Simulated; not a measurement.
K2PtCl4:
```yaml
crystal:
  lattice:
    - [6.95707, 0.00000, 0.00000]
    - [0.00000, 6.95707, 0.00000]
    - [0.00000, 0.00000, 4.13036]
  atoms:
    - { symbol: K, position: [0.00000, 0.50000, 0.50000] }
    - { symbol: K, position: [0.50000, 0.00000, 0.50000] }
    - { symbol: Pt, position: [0.00000, 0.00000, 0.00000] }
    - { symbol: Cl, position: [0.23330, 0.76670, 0.00000] }
    - { symbol: Cl, position: [0.76670, 0.23330, 0.00000] }
    - { symbol: Cl, position: [0.23330, 0.23330, 0.00000] }
    - { symbol: Cl, position: [0.76670, 0.76670, 0.00000] }
```

Relaxed with PBEsol. Special points in fractions of this cell's reciprocal vectors: Γ (0.000, 0.000, 0.000); X (0.000, 0.500, 0.000); M (0.500, 0.500, 0.000); Z (0.000, 0.000, 0.500); R (0.000, 0.500, 0.500); A (0.500, 0.500, 0.500).

**Question.** List the band energies nearest the valence-band maximum at these points for PBEsol (plane waves, PAW).

**Answer.** In eV from the valence-band maximum; about four levels below and three above (degenerate sets whole), none deeper than 8.9 eV; points with the same levels are listed once.

```csv
k,below,above
Γ,-1.20 -0.78 -0.07 -0.07,2.80 3.73 5.09
X,-1.18 -0.49 -0.11 0.00,2.45 4.99 5.09
M,-1.15 -0.11 -0.03 -0.03,1.85 5.70 5.70
Z,-0.58 -0.28 -0.28 -0.10,2.83 3.95 5.35
R,-0.40 -0.40 -0.26 -0.06,2.51 4.42 6.32
A,-0.36 -0.36 -0.19 -0.06,2.02 4.73 6.77
```

Space group P4/mmm. The first step of the workflow began from a Materials Project structure, measured or hypothetical; the Crystallography Open Database files this formula in space group No. 123, but the cells were not matched. Its standing as an ambient phase is unchecked. Symmetry was held in the PBEsol relaxation; its stability against distortions is not shown here. No spin polarisation was allowed. Spin–orbit coupling is left out wherever it is not named.

Potentials: the later of the program's two PAW sets.
